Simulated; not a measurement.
K3AuO (anti-perovskite, Pm-3m), DFT-r²SCAN with PAW potentials, all energies at zero smearing, with the estimated change up to a 700 eV cutoff added, with one set of potentials and settings (totals compare only within such a set). Cell of 5 atoms (3 K, 1 Au, 1 O): -18361.045 eV.

```csv
element,reference phase,E (eV/atom)
K,"Im-3m, 1 atoms in the cell",-1542.4813
Au,"Fm-3m, 1 atoms in the cell",-13163.5078
O,"C2/m, 4 atoms in the cell, spin-polarised",-566.0281
```

Formation energy per atom, worked out: (-18361.045 − 3×(-1542.4813) − 1×(-13163.5078) − 1×(-566.0281))/5 = -0.813 eV/atom (-78 kJ per mol of atoms), at 0 K, without zero-point energy or fitted corrections.

The workflow started from a Materials Project entry (that database holds measured and hypothetical structures alike); the Crystallography Open Database files this formula in space group No. 221, but the cells were not matched. Whether it is the stable phase at ambient conditions was not checked. The r²SCAN relaxation kept the symmetry of its start; whether a distortion lowers the energy is not shown. The references are the lowest solids computed at this level, not always the standard phases (solids in place of the gases). Scalar-relativistic: spin–orbit coupling is off unless named, which matters more the heavier the elements.

Potentials: the later of the program's two PAW sets.
